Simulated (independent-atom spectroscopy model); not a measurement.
# X-ray fluorescence of SmSeClO₃

Material: SmSeClO₃, density 4.311 g/cm³ (from a DFT-relaxed cell). Calculated with the Sherman equation for a thick sample under monochromatic light: primary fluorescence only, ideal detector. Only a fixed set of main lines is modelled (Kα, Kβ; from Sc Lℓ, Lη, Lα, Lβ1-4,6,15, Lγ1-3; from Gd Mα and Mβ, which are rough), and Siegbahn partners within 80 eV are merged at their weighted mean. Lines under 1 keV or 0.3 % are left out.

Conditions: 20.216 keV photons, incidence 45°, take-off 45° from the surface.

```csv
energy (keV),assignment,relative intensity,depth (μm)
5.633,"Sm Lα1,2",9.3,6.8
6.196,Sm Lβ4,1.4,8.4
6.206,Sm Lβ1,7.0,8.4
6.317,Sm Lβ3,2.1,8.8
6.587,"Sm Lβ2,15",2.2,9.6
7.183,Sm Lγ1,0.92,6.5
7.482,"Sm Lγ2,3",0.56,5.7
11.208,"Se Kα1,2",100.0,12
12.494,"Se Kβ1,3",18.5,15
12.652,Se Kβ2,1.0,15
```

The depth is the 1/e sampling depth of each line in this geometry.

No peak is listed for Cl, O: its lines are not excited, lie outside the range or fall under the cut.
